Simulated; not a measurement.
YbPb (L1₀ or tetragonal B2, P4/mmm), r²SCAN (plane waves, PAW), all energies at zero smearing, with the estimated change up to a 700 eV cutoff added, with one set of potentials and settings (totals compare only within such a set). Cell of 2 atoms (1 Pb, 1 Yb): -25727.961 eV.

| element | reference phase | E (eV/atom) |
|---|---|---|
| Pb | Fm-3m, 1 atoms in the cell | -11920.8594 |
| Yb | Fm-3m, 1 atoms in the cell | -13805.8374 |

Formation energy per atom, worked out: (-25727.961 − 1×(-11920.8594) − 1×(-13805.8374))/2 = -0.632 eV/atom (-61 kJ per mol of atoms), at 0 K, without zero-point energy or fitted corrections.

The workflow started from an entry of the Crystallography Open Database (COD). Its standing as an ambient phase is unchecked. The cell was relaxed with r²SCAN under the symmetry of its start; its stability against distortions is not shown here. The workflow began spin-polarised and lost its moments. That fits divalent Yb: its 4f shell comes out nearly full (13.8 electrons). The 4f shell is in the valence. No Hubbard U is applied. The references are the lowest solids computed at this level, not always the standard phases. Scalar-relativistic: spin–orbit coupling is off unless named, which matters more the heavier the elements.

Potentials: the later of the program's two PAW sets.
